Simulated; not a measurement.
hypothetical C (space group Im-3m)

```yaml
crystal:
  lattice:
    - [-2.18100, 2.18100, 2.18100]
    - [2.18100, -2.18100, 2.18100]
    - [2.18100, 2.18100, -2.18100]
  atoms:
    - { symbol: C, position: [0.50000, 0.75000, 0.25000] }
    - { symbol: C, position: [0.25000, 0.50000, 0.75000] }
    - { symbol: C, position: [0.75000, 0.50000, 0.25000] }
    - { symbol: C, position: [0.50000, 0.25000, 0.75000] }
    - { symbol: C, position: [0.25000, 0.75000, 0.50000] }
    - { symbol: C, position: [0.75000, 0.25000, 0.50000] }
```

This relaxed cell (volume V₀) is scaled evenly in all directions, its shape held. Symmetry pins the atoms to their sites.

These are PBEsol (plane waves to 420 eV, PAW, scalar-relativistic) values and carry that method's errors. k mesh 11×11×11 (Γ-centred), Fermi-Dirac smearing 0.05 eV. Energies are smeared free energies. C was placed on the given prototype; in this space group it isn't among the measured cells at hand, so it is a hypothetical phase, unless it forms under other conditions; the measured ambient cells at hand have space group No. 194 or 225 or 227. C was relaxed with its symmetry unable to fall. The zero of ΔE is the relaxed starting cell.

Problem. Give the computed ΔE (meV/atom) at V/V₀ = 0.900, 0.920, 0.960, 0.980, 1.020, 1.040.

Solution. 
| V/V₀ | ΔE (meV/atom) |
|---|---|
| 0.900 | 87.7 |
| 0.920 | 54.3 |
| 0.960 | 12.7 |
| 0.980 | 3.1 |
| 1.020 | 2.9 |
| 1.040 | 11.2 |

(Under strain, the slope of the energy per volume gives the stress and its curvature an elastic modulus.)
